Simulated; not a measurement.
# SCF convergence of FePt$_{3}$ against the length of the Broyden history

All numbers below come from an electronic-structure code, DFT PBE, scalar-relativistic, plane waves, PAW.

```
Fe Pt
1.0
     3.86400    0.00000    0.00000
     0.00000    3.86400    0.00000
     0.00000    0.00000    3.86400
Fe Pt
1 3
Cartesian
  0.0000 0.0000 0.0000
  0.0000 1.9320 1.9320
  1.9320 0.0000 1.9320
  1.9320 1.9320 0.0000
```

```json
{
  "plane-wave cutoff": "420 eV",
  "Γ-centred k-mesh": "12×12×12",
  "occupation rule": "Gaussian smearing, 0.1 eV",
  "list of starting moments (μB, in atom order)": "3.6 0.42 0.42 0.42",
  "check for lower electronic states after the SCF": "off"
}
```

Each run starts from superposed atomic densities and uses Broyden mixing with its automatic preconditioner, at most 120 iterations and the default threshold on the density residual; only the length of the Broyden history differs.

Problem. Order these values of the length of the Broyden history from fewest iterations to most.
A. 2
B. 1
C. 5
D. 3

Solution. A (20 iterations), C (21 iterations), D (22 iterations), B (33 iterations).

| length of the Broyden history | iterations | converged | density residual (eV) at iterations 1, 3, 5 |
| --- | --- | --- | --- |
| 1 | 33 | yes | 56 1.4 0.43 |
| 2 | 20 | yes | 56 1.4 2.6 |
| 3 | 22 | yes | 56 1.4 2.5 |
| 5 | 21 | yes | 56 1.4 2.5 |

Cost: 4 runs of about 3 core-minutes in all, on Intel Xeon Processor @ 2.70GHz (shared hosts).